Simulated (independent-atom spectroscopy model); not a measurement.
## X-ray reflectivity of ZrO₂ / InP

Simulated: specular X-ray reflectivity by Parratt recursion with Névot-Croce roughness and Henke factors; no beam divergence or background; θ is the grazing angle of incidence, not 2θ. Photon energy 8047.8 eV; layers from the top.

```
layer  density (g/cm³)  thickness (nm)  roughness of its top (nm)
 ZrO₂             5.59            6.96                       0.27
  InP             4.81       substrate                       0.83
```

```
θ (°)  log₁₀ R
  0.1    -0.01
 0.15    -0.02
  0.2    -0.03
 0.25    -0.05
  0.3    -0.20
 0.35    -0.66
  0.4    -1.01
 0.45    -1.32
  0.5    -1.62
 0.55    -1.91
  0.6    -2.19
 0.65    -2.41
  0.7    -2.58
 0.75    -2.69
  0.8    -2.76
 0.85    -2.82
  0.9    -2.89
 0.95    -2.98
    1    -3.08
 1.05    -3.19
  1.1    -3.32
 1.15    -3.44
  1.2    -3.56
 1.25    -3.65
  1.3    -3.73
 1.35    -3.80
  1.4    -3.85
 1.45    -3.90
  1.5    -3.95
 1.55    -4.01
  1.6    -4.07
 1.65    -4.15
  1.7    -4.22
 1.75    -4.29
  1.8    -4.37
 1.85    -4.43
  1.9    -4.49
 1.95    -4.55
    2    -4.60
 2.05    -4.65
  2.1    -4.70
 2.15    -4.75
  2.2    -4.81
 2.25    -4.86
  2.3    -4.92
 2.35    -4.97
  2.4    -5.03
 2.45    -5.08
  2.5    -5.13
 2.55    -5.18
  2.6    -5.23
 2.65    -5.28
  2.7    -5.33
 2.75    -5.38
  2.8    -5.43
 2.85    -5.48
  2.9    -5.52
 2.95    -5.57
    3    -5.62
 3.05    -5.67
```

The reflectivity stays below one half from 0.35° on. Away from its ends the grid shows no minima deeper than 0.02 in log₁₀ R, and log₁₀ R is -5.7 at 3.05°.
